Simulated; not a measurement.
## NMR crystallography of Zr₃V₃O: given against relaxed positions

Start: a structure deposited in the COD.

Space group Fd-3m:1 (No. 227); a = 12.1703 Å.

| site | Wyckoff | site symmetry | x | y | z |
| --- | --- | --- | --- | --- | --- |
| Zr | 48f | 2.mm | 0.1896 | 0.5000 | 0.0000 |
| V13 | 16c | .-3m | 0.6250 | 0.6250 | 0.1250 |
| V17 | 32e | .3m | 0.8328 | 0.8328 | 0.3328 |
| O | 16d | .-3m | 0.1250 | 0.1250 | 0.6250 |

One atom of each set is listed; the run and its k-mesh use a cell of 28 atoms with edges of 8.61, 8.61, 8.61 Å.

All values are calculated (DFT, PBE, plane waves and PAW, scalar-relativistic, collinear spin, 420 eV cutoff, Γ-centred 5×5×5 k-points, Fermi–Dirac smearing 0.05 eV), not measured. Start moments as typed (μB): 1.5 on each V, none on the rest.

The largest force at the start is 1.1 eV/Å. Relaxing the ions at fixed cell moves them by 0.108 Å at most (atom 18, V) and 0.058 Å rms. End positions:

Zr (0.1898, 0.5000, 0.0000)
V13 (0.6250, 0.6250, 0.1250)
V17 (0.8277, 0.8277, 0.3277)
O (0.1250, 0.1250, 0.6250)

```csv
site,moved (Å),first shell before,first shell after,V_zz before (10²¹ V/m²),η before
Zr,0.002,"2 O at 2.29 Å, angle 140°","2 O at 2.29 Å, angle 140°",2.21,0.86
V13,0.000,6 V at 2.63 Å,6 V at 2.60 Å,1.38,0.00
V17,0.108,6 V at 2.63–2.85 Å,6 V at 2.60–2.67 Å,-0.75,0.00
O,0.000,6 Zr at 2.29 Å,6 Zr at 2.29 Å,-0.061,0.00
```

(1) How do the gradients change?

Answers

(1) 

```
site  V_zz after  η after  change of V_zz
  Zr        2.66     0.32           +0.45
 V13        0.41     0.00           -0.97
 V17       -0.78     0.00           -0.03
   O       -0.11     0.00           -0.05
```

The largest change of V_zz is on V13, from 1.38 to 0.41. In per cent, |V_zz| changes by +20 on Zr (all sites that start above 2). Where |V_zz| stays above 0.1, η moves most on Zr, from 0.86 to 0.32.

With no gap above 0.1 eV, as in a metal, the gradients can converge slowly in k. Without spin–orbit coupling (the program notes it for Zr) the gradients can shift by some per cent, and by up to a factor of two, as the program warns. Semilocal functionals can leave a metal where correlation in the d or f shell opens a gap in the real compound, and that would change the values at and beside V. The start moments die out, and the run ends without spin.

Of two timed runs behind this (inputs of 28 atoms), the shorter took 3.3 min of wall time and the longer 8.2 min, on 2 threads of Arm Neoverse V2. Launch command: `dft run input.yaml --threads 2 --pin off --max-ram 5120MiB --backend cpu --events-out ev --progress --plain --runs-dir out`. The hosts were shared with other jobs. The program was a development build.
